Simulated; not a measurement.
Starting cell, TiPbO3 (tetragonal-perovskite type, space group P4mm):

```
CELL_PARAMETERS angstrom
      3.83823     0.00000     0.00000
      0.00000     3.83823     0.00000
      0.00000     0.00000     4.78543
ATOMIC_POSITIONS crystal
  Ti 0.50000 0.50000 0.48123
  Pb 0.00000 0.00000 0.04021
  O  0.50000 0.50000 0.84479
  O  0.50000 0.00000 0.36989
  O  0.00000 0.50000 0.36989
```

Two-dimensional scan of atom 3 (O, nearest neighbour Ti at 1.740 Å; its periodic images, 3.8 Å or more away, move with it): u runs along (1.000, 0.000, 0.000), v along (0.000, 0.000, 1.000) (Cartesian). Cell and other atoms are fixed.

Computed with PBE (plane waves to 420 eV, PAW, scalar-relativistic). k mesh 7×7×6 (Γ-centred), Fermi-Dirac smearing 0.05 eV. Points where atoms come too close for the PAW data are left out (x in tables, blank in figures). Fu and Fv are the components of the force on the atom. Spin-orbit coupling is left out, though Pb is heavy. The PAW data are the program's earlier set. TiPbO3 is run without spin polarisation. TiPbO3 was relaxed with its symmetry unable to fall.

Changes of Fv (eV/Å) from the point u = 0.000 Å, v = 0.000 Å when one coordinate moves alone (two changes are said to add if the coupling is within 5 % of the smaller one, nearly so within 20 %):

```
point                      change
-------------------------  ------
u = -0.570 Å, v = 0.000 Å  -1.181
u = -0.285 Å, v = 0.000 Å  -0.394
u = 0.285 Å, v = 0.000 Å   -0.394
u = 0.570 Å, v = 0.000 Å   -1.181
u = 0.000 Å, v = 0.285 Å   -3.401
u = 0.000 Å, v = 0.570 Å   -3.207
```

**Question.** What is the change at u = -0.570 Å, v = 0.570 Å, where both move, and how far is it from the sum?

**Answer.** The sum of the single changes is -1.181 + (-3.207) = -4.388; the calculation gives -3.211, so the coupling contributes 1.177 (over 20 % of the smaller single change, not additive).

**Question.** What is the change at u = 0.570 Å, v = 0.285 Å, where both move, and how far is it from the sum?

**Answer.** The sum of the single changes is -1.181 + (-3.401) = -4.582; the calculation gives -3.217, so the coupling contributes 1.365 (over 20 % of the smaller single change, not additive).

**Question.** What is the change at u = -0.285 Å, v = 0.285 Å, where both move, and how far is it from the sum?

**Answer.** The sum of the single changes is -0.394 + (-3.401) = -3.795; the calculation gives -3.345, so the coupling contributes 0.450 (over 20 % of the smaller single change, not additive).

(For displaced atoms, the force is minus the slope of the energy, and its curvature is a force constant, which sets phonon frequencies.)
